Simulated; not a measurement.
Task: Each is relaxed and computed with an electronic-structure code at the PBE level (PAW). Which is the only one with a gap?
A. GaAs, CsCl type
B. BiB, NiAs type
C. BAs, Pm-3n (B on 6c, As on 6d)
D. InAs, P4_2/mmc (In on 2c, As on 2e)

Result: C, BAs, Pm-3n (B on 6c, As on 6d). BAs: gap 0.57 eV (indirect); GaAs: metal; InAs: metal; BiB: metal. Constructed cells (a structure type filled with these elements, in neither database checked): GaAs, CsCl type; InAs, P4_2/mmc (In on 2c, As on 2e); BiB, NiAs type. Typed or built starts, not in the databases checked: BAs, Pm-3n (B on 6c, As on 6d). Not the usual ambient phase: BAs, Pm-3n (B on 6c, As on 6d); GaAs, CsCl type; InAs, P4_2/mmc (In on 2c, As on 2e). All cells were relaxed under the symmetry of their starts (and spin orders); stability against distortions was not tested throughout. Spin–orbit coupling is left out wherever it is not named.

Potentials: the later of the program's two PAW sets.
